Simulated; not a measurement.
A: AlRu (CsCl type), a = b = c = 3.004 Å, α = β = γ = 90.00°
B: Mg₂Sn (antifluorite type, space group Fm-3m), a = b = c = 6.816 Å, α = β = γ = 90.00°
C: CsHgCl₃ (cubic perovskite), a = b = c = 5.397 Å, α = β = γ = 90.00°
D: LaBi (rock salt), a = b = c = 6.661 Å, α = β = γ = 90.00°
E: BeSe (zinc blende), a = b = c = 5.178 Å, α = β = γ = 90.00°

Scan: energy over volume and axial ratio (atoms clamped). All come from one method, each on a k mesh of its own. AlRu is run without spin polarisation. All were relaxed with their symmetry unable to fall. At this level the bands of Mg2Sn touch or barely overlap; measurements give the solid a gap. LaBi is run without spin polarisation. Spin-orbit coupling is left out.

**Question.** Order them by shear modulus C′ = (C11 − C12)/2 (fitted) (highest first) at the level PBE (plane waves to 420 eV, PAW, scalar-relativistic).

**Answer.** A (86 GPa), D (51 GPa), E (39 GPa), B (22 GPa), C (12 GPa)

(Under strain, the slope of the energy per volume gives the stress and its curvature an elastic modulus.)
